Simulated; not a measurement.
A run. Input:

Input:
```yaml
crystal:
  lattice:
    - [0.0, 2.0058968402, 2.0058968402]
    - [2.0058968402, 0.0, 2.0058968402]
    - [2.0058968402, 2.0058968402, 0.0]
  atoms:
    - { symbol: Al, position: [0.0, 0.0, 0.0] }
kpoints:
  mp_grid: { grid: [17, 17, 17] }
basis: { xc_grid: 2 }
hamiltonian:
  xc: pbesol
  pseudopotentials: { kind: paw }
scf:
  occupations: { method: gaussian, width: 0.1 }
relax:
  f_tol: 0.01
  max_steps: 60
  cell: { stress_tol: 0.015 }
output: { eigenvalues: true }
```

Output (shortened):

```
Pseudopotential: Al, paw, valence charge 3
Functional definition: PBEsol
Crystal: 1 atoms, lattice volume = 16.142 Å³
Basis set: ecut = 420 eV, 331 PW (Γ), exchange–correlation on 40×40×40 points (8 copies of the dense FFT grid, shifted against one another)
Bands: 6, of which v1, the nominal top of the filled ones, is band 2 counted from 1 (1 counted from 0)
Symmetry: 48 space group operations
Space group: Fm-3m (ITA 225), of the structure as read, at distance tolerance 2.5e-5 Å
k-points: 165 of 4913
SCF iter   1: F=—  HF=-524.551487 eV  |F-HF|=—  |Δ(HF+E_count)|=         —  Δρ=6.78e-4  dr2=2.98e-5  ethr=1.77e-3  ⟨swp⟩=4.8  Hψ=8431  notcnv=0
preconditioner: auto → none
SCF iter   2: F=—  HF=-524.551511 eV  |F-HF|=—  |Δ(HF+E_count)|=   2.38e-5  Δρ=3.35e-4  dr2=6.53e-6  ethr=9.92e-7  ⟨swp⟩=1.9  Hψ=2483  notcnv=0  defer=1
iter 3 did not close the SCF: its close was put off for the readings that it lacked (scf_convergence_deferred on its scf_iter line)
SCF iter   3: F=-524.551517 eV  HF=-524.551517 eV  |F-HF|=8.87e-10  |Δ(HF+E_count)|=   6.36e-6  Δρ=1.55e-5  dr2=2.97e-8  ethr=2.18e-7  ⟨swp⟩=1.0  Hψ=907  notcnv=0  defer=1
iter 4 did not close the SCF: its close was put off for the readings that it lacked (scf_convergence_deferred on its scf_iter line)
SCF iter   4: F=-524.551517 eV  HF=-524.551517 eV  |F-HF|=9.67e-10  |Δ(HF+E_count)|=   1.82e-9  Δρ=4.19e-6  dr2=2.89e-9  ethr=9.91e-10  ⟨swp⟩=1.0  Hψ=916  notcnv=0  defer=1
iter 5 did not close the SCF: its close was put off for the readings that it lacked (scf_convergence_deferred on its scf_iter line)
SCF iter   5: F=-524.551517 eV  HF=-524.551517 eV  |F-HF|=4.09e-12  |Δ(HF+E_count)|=  8.46e-10  Δρ=2.47e-7  dr2=1.03e-11  ethr=9.64e-11  ⟨swp⟩=1.1  Hψ=917  notcnv=0  defer=1
SCF iter   6: F=-524.551517 eV  HF=-524.551517 eV  |F-HF|=1.71e-12  |Δ(HF+E_count)|=  2.84e-12  Δρ=1.53e-7  dr2=4.34e-12  ethr=1.00e-12  ⟨swp⟩=2.2  Hψ=3389  notcnv=0
SCF 1 converged in 6 iterations: F = -524.551517 eV  dr2 = 4.34e-12
relax step   1: F+E_penalty+E_count = -524.55151729 eV  Δ(F+E_penalty+E_count) = +0.000e0 eV  max|allowed force component| = 0.000e0 eV/Å  Δτ_max = 0.0000 Å  P = +0.158 GPa  Ω = 16.142 Å³  (6 SCF iters, dr2 threshold 1.00e-7 eV, accepted)
Crystal: 1 atoms, lattice volume = 16.176 Å³
iter 1 solved again at ethr=1.59e-8 eV; its pass at ethr=3.10e-3 eV (dr2=4.76e-7 eV) is discarded
SCF iter   1: F=—  HF=-524.551504 eV  |F-HF|=—  |Δ(HF+E_count)|=         —  Δρ=5.75e-5  dr2=5.21e-7  ethr=1.59e-8  ⟨swp⟩=2.6  Hψ=9324  notcnv=0
preconditioner: auto → none
SCF iter   2: F=—  HF=-524.551518 eV  |F-HF|=—  |Δ(HF+E_count)|=   1.45e-5  Δρ=2.74e-5  dr2=1.18e-7  ethr=1.59e-8  ⟨swp⟩=1.0  Hψ=990  notcnv=0
SCF iter   3: F=-524.551518 eV  HF=-524.551518 eV  |F-HF|=1.56e-11  |Δ(HF+E_count)|=   1.53e-7  Δρ=3.74e-7  dr2=8.11e-12  ethr=2.09e-9  ⟨swp⟩=3.1  Hψ=2176  notcnv=0
SCF 2 converged in 3 iterations: F = -524.551518 eV  dr2 = 8.11e-12
relax step   2: F+E_penalty+E_count = -524.55151793 eV  Δ(F+E_penalty+E_count) = -6.397e-7 eV  max|allowed force component| = 0.000e0 eV/Å  Δτ_max = 0.0000 Å  P = -0.016 GPa  Ω = 16.176 Å³  energy of the carried Pulay correction = -1.431e-5 eV  (3 SCF iters, …
Crystal: 1 atoms, lattice volume = 16.173 Å³
iter 1 solved again at ethr=1.21e-10 eV; its pass at ethr=3.10e-3 eV (dr2=3.62e-9 eV) is discarded
SCF iter   1: F=—  HF=-524.551504 eV  |F-HF|=—  |Δ(HF+E_count)|=         —  Δρ=4.95e-6  dr2=3.96e-9  ethr=1.21e-10  ⟨swp⟩=2.5  Hψ=9331  notcnv=0
preconditioner: auto → none
SCF iter   2: F=—  HF=-524.551519 eV  |F-HF|=—  |Δ(HF+E_count)|=   1.49e-5  Δρ=2.59e-6  dr2=1.06e-9  ethr=1.21e-10  ⟨swp⟩=2.0  Hψ=1235  notcnv=0
SCF iter   3: F=-524.551519 eV  HF=-524.551519 eV  |F-HF|=5.68e-13  |Δ(HF+E_count)|=   1.22e-9  Δρ=1.95e-7  dr2=3.93e-12  ethr=2.01e-11  ⟨swp⟩=3.0  Hψ=1976  notcnv=0
SCF 3 converged in 3 iterations: F = -524.551519 eV  dr2 = 3.93e-12
relax step   3: F+E_penalty+E_count = -524.55151935 eV  Δ(F+E_penalty+E_count) = -1.428e-6 eV  max|allowed force component| = 0.000e0 eV/Å  Δτ_max = 0.0000 Å  P =  0.000 GPa  Ω = 16.173 Å³  energy of the carried Pulay correction = -1.303e-5 eV  (3 SCF iters, …
Crystal: 1 atoms, lattice volume = 16.173 Å³
iter 1 solved again at ethr=3.30e-9 eV; its pass at ethr=3.10e-3 eV (dr2=9.91e-8 eV) is discarded
SCF iter   1: F=—  HF=-524.551520 eV  |F-HF|=—  |Δ(HF+E_count)|=         —  Δρ=1.80e-6  dr2=7.58e-11  ethr=3.30e-9  ⟨swp⟩=3.2  Hψ=11587  notcnv=0
preconditioner: auto → none
SCF iter   2: F=—  HF=-524.551535 eV  |F-HF|=—  |Δ(HF+E_count)|=   1.49e-5  Δρ=8.54e-7  dr2=1.08e-11  ethr=2.53e-12  ⟨swp⟩=2.0  Hψ=1240  notcnv=0
SCF iter   3: F=-524.551535 eV  HF=-524.551535 eV  |F-HF|=2.61e-12  |Δ(HF+E_count)|=  2.99e-11  Δρ=2.27e-7  dr2=7.72e-13  ethr=1.00e-12  ⟨swp⟩=3.1  Hψ=3706  notcnv=0
SCF 4 converged in 3 iterations: F = -524.551535 eV  dr2 = 7.72e-13
relax step   4: F+E_penalty+E_count = -524.55153467 eV  Δ(F+E_penalty+E_count) = -1.531e-5 eV  max|allowed force component| = 0.000e0 eV/Å  Δτ_max = 0.0000 Å  P = +0.002 GPa  Ω = 16.173 Å³  stress off target by 1.71e-3 GPa  SCF on the basis re-selected at …
basis re-selected at this cell: Δ(F+E_penalty+E_count) = -1.531e-5 eV, ΔP = +0.002 GPa vs the last step
SCF converged after 3 iterations
Stability not checked: this state was not tested for a lower state beside it, because too few of the mixer's solves of this state at the end of the SCF gave a …
Free energy (F): -524.551535 eV
Harris-Foulkes:  -524.551535 eV  (|F-HF|=2.61e-12)
Internal energy: -524.548995 eV  (E = F + TS)
E sigma→0 (E₀):  -524.550265 eV
Entropy (-TS):   -0.002539 eV (-2.539 meV/atom)
Fermi energy:    8.098250 eV
--- Per-component energies (eV) ---
  E_band       = 10.855776
  E_kinetic    = 23.133109
  E_local      = 10.073344  (includes V_loc(G=0)·N_el)
  E_nonlocal   = 10.392952
  E_hartree    = 0.108061
  E_xc         = -39.528160
  E_vxc        = -29.319326  (∫ρ·V_xc dr)
  E_paw        = -454.739645  (= ΣΔE_a)
  E_vpaw       = -3.640422  (= ΣTr[D̂ρ^β])
  E_aug_tail   = -0.000003  (compensation charges beyond the density's cutoff)
  E_ewald      = -74.007793
  E_core_change = 0.019139  (= ΣΔE_core)
  E_smearing   = -0.002539  (= −TS)
  E_closure    = 0.000000  (closes the sum)
  Σ components = -524.551535   (vs F -524.551535, Δ=0.00e0)
  [band-id]    e_kinetic+e_local+e_nonlocal+2·e_hartree+e_vxc+e_vpaw+e_augmentation_tail = 10.855777   (vs E_band 10.855776, Δ=1.03e-6)
--- Forces (eV/Å), atoms counted from 1 ---
  atom   1  Al     0.00000000     0.00000000     0.00000000
  max |Σ_I F_I| component: 0.0 eV/Å
--- Stress (GPa, compression-positive) ---
        0.001707       0.000000       0.000000
        0.000000       0.001707       0.000000
        0.000000       0.000000       0.001707
  P = ⅓ Tr σ = 0.0017 GPa (0.017 kbar)
--- Band table (eV; the first three rows and the last of 165) ---
  k-point 0: bands = ["-3.1666", "20.7166", "20.7166", "20.7166", "22.4328", "22.4328"]
  k-point 1: bands = ["-3.0714", "19.1286", "20.4126", "20.4126", "22.8837", "22.8837"]
  k-point 2: bands = ["-2.7861", "16.7695", "19.9016", "19.9016", "23.0117", "23.7960"]
  k-point 164: bands = ["6.4816", "7.5100", "8.5717", "9.5547", "23.3201", "24.1137"]
--- Relaxed structure (3 steps of the walk, 3 accepted, 1 SCFs on fresh bases) ---
  F+E_penalty+E_count = -524.55153467 eV   max|allowed force component| = 0.000e0 eV/Å   (the final SCF, on the basis selected at the relaxed cell)
  cell:  # Å, volume = 16.1726 Å³
    - [0.0, 2.007165296399522, 2.007165296399522]
    - [2.007165296399522, 0.0, 2.007165296399522]
    - [2.007165296399522, 2.007165296399522, 0.0]
  atoms:
    - { symbol: Al, position: [0.0, 0.0, 0.0] }
```

Cost: around 6 core-seconds (rough) on shared cores.

The cell was relaxed with PBEsol under the symmetry of its start.

Potentials: the later of the program's two PAW sets.

The program is a plane-wave DFT code.
